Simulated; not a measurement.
ZnTe:
```cif
data_Te2Zn2
_chemical_formula_sum 'Zn2 Te2'
_space_group_name_H-M_alt 'P63mc'
_space_group_IT_number 186
_space_group_name_Hall 'P 6c -2c'
_cell_length_a 4.35953
_cell_length_b 4.35953
_cell_length_c 7.17169
_cell_angle_alpha 90.000
_cell_angle_beta 90.000
_cell_angle_gamma 120.000
loop_
_atom_site_label
_atom_site_type_symbol
_atom_site_symmetry_multiplicity
_atom_site_Wyckoff_symbol
_atom_site_fract_x
_atom_site_fract_y
_atom_site_fract_z
_atom_site_occupancy
Zn1 Zn 2 b 0.33333 0.66667 0.00059 1
Te1 Te 2 b 0.33333 0.66667 0.37441 1
```

Relaxed with plane-wave PAW PBE. Indices refer to the conventional cell of P6_3mc, a = b = 4.360 Å, c = 7.172 Å, α = β = 90.00°, γ = 120.00°.

### Question
Simulate the powder diffraction pattern (Cu Kα, λ = 1.54184 Å; lines above 1 %) up to 2θ = 90°.

### Answer
Simulated powder pattern, Cu Kα, λ = 1.54184 Å (kinematic, ideal powder, no thermal factors, no anomalous dispersion; the 30 strongest lines at most, above 1 %, up to 2θ = 90°):

```json
[
 {"2θ (°)": "23.56", "d (Å)": "3.775", "I/Imax (%)": "100", "hkl": "(1 0 -1 0)"},
 {"2θ (°)": "24.83", "d (Å)": "3.586", "I/Imax (%)": "62", "hkl": "(0002)"},
 {"2θ (°)": "26.68", "d (Å)": "3.341", "I/Imax (%)": "92", "hkl": "(1 0 -1 1)"},
 {"2θ (°)": "34.50", "d (Å)": "2.600", "I/Imax (%)": "39", "hkl": "(1 0 -1 2)"},
 {"2θ (°)": "41.42", "d (Å)": "2.180", "I/Imax (%)": "89", "hkl": "(1 1 -2 0)"},
 {"2θ (°)": "44.88", "d (Å)": "2.020", "I/Imax (%)": "92", "hkl": "(1 0 -1 3)"},
 {"2θ (°)": "48.21", "d (Å)": "1.888", "I/Imax (%)": "14", "hkl": "(2 0 -2 0)"},
 {"2θ (°)": "48.90", "d (Å)": "1.863", "I/Imax (%)": "58", "hkl": "(1 1 -2 2)"},
 {"2θ (°)": "49.96", "d (Å)": "1.826", "I/Imax (%)": "16", "hkl": "(2 0 -2 1)"},
 {"2θ (°)": "50.93", "d (Å)": "1.793", "I/Imax (%)": "1.2", "hkl": "(0004)"},
 {"2θ (°)": "54.97", "d (Å)": "1.670", "I/Imax (%)": "10", "hkl": "(2 0 -2 2)"},
 {"2θ (°)": "56.85", "d (Å)": "1.620", "I/Imax (%)": "1.3", "hkl": "(1 0 -1 4)"},
 {"2θ (°)": "62.71", "d (Å)": "1.482", "I/Imax (%)": "33", "hkl": "(2 0 -2 3)"},
 {"2θ (°)": "65.40", "d (Å)": "1.427", "I/Imax (%)": "11", "hkl": "(2 1 -3 0)"},
 {"2θ (°)": "66.85", "d (Å)": "1.400", "I/Imax (%)": "13", "hkl": "(2 1 -3 1)"},
 {"2θ (°)": "67.66", "d (Å)": "1.385", "I/Imax (%)": "3.1", "hkl": "(1 1 -2 4)"},
 {"2θ (°)": "70.19", "d (Å)": "1.341", "I/Imax (%)": "23", "hkl": "(1 0 -1 5)"},
 {"2θ (°)": "71.10", "d (Å)": "1.326", "I/Imax (%)": "9.2", "hkl": "(2 1 -3 2)"},
 {"2θ (°)": "75.55", "d (Å)": "1.258", "I/Imax (%)": "14", "hkl": "(3 0 -3 0)"},
 {"2θ (°)": "77.98", "d (Å)": "1.225", "I/Imax (%)": "35", "hkl": "(2 1 -3 3)"},
 {"2θ (°)": "80.33", "d (Å)": "1.195", "I/Imax (%)": "2.3", "hkl": "(0006)"},
 {"2θ (°)": "80.96", "d (Å)": "1.187", "I/Imax (%)": "13", "hkl": "(3 0 -3 2)"},
 {"2θ (°)": "84.91", "d (Å)": "1.142", "I/Imax (%)": "14", "hkl": "(2 0 -2 5)"},
 {"2θ (°)": "85.14", "d (Å)": "1.140", "I/Imax (%)": "3.0", "hkl": "(1 0 -1 6)"}
]
```

The first step of the workflow began from a Materials Project structure, measured or hypothetical; the Crystallography Open Database files this formula in space group No. 186, but the cells were not matched. It is not the phase usual at ambient conditions (space group No. 216). The PBE relaxation kept the symmetry of its start; whether a distortion lowers the energy is not shown. Scalar-relativistic: spin–orbit coupling is off unless named, which matters more the heavier the elements.

Potentials: the later of the program's two PAW sets.
